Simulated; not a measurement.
A model phase of Sb is cubic.

Simulated powder pattern, Cu Kα, λ = 1.54184 Å (kinematic, ideal powder, no thermal factors, no anomalous dispersion; the 18 strongest lines at most, above 1 %, up to 2θ = 90°):

| 2θ (°) | I/Imax (%) |
|---|---|
| 22.02 | 100 |
| 36.34 | 82 |
| 42.90 | 51 |
| 52.34 | 14 |
| 57.45 | 21 |
| 65.39 | 29 |
| 69.91 | 16 |
| 77.18 | 8.9 |
| 81.43 | 16 |
| 88.43 | 13 |

Question: What lattice and cell parameters give these lines?

Answer: With 1/d² = (h² + k² + l²)/a², the values of sin²θ stand in the ratios 3 : 8 : 11 : 16 : 19 : 24 : 27 : 32 : 35 : 40. Centring F, a = 6.9920 Å, b = 6.9920 Å, c = 6.9920 Å, α = 90.00°, β = 90.00°, γ = 90.00°. Lines: 22.02° (111), 36.34° (220), 42.90° (311), 52.34° (400), 57.45° (331), 65.39° (422), 69.91° (511)+(333), 77.18° (440), 81.43° (531), 88.43° (620). The structure behind the pattern has space group Fd-3m, origin choice 1 (No. 227); the lines alone need not fix it.

The structure was relaxed: PBE, not spin-polarised, no dispersion term. The cell is a decorated prototype, which may or may not be a known phase. Worked out with spglib and pymatgen to 0.01 Å.
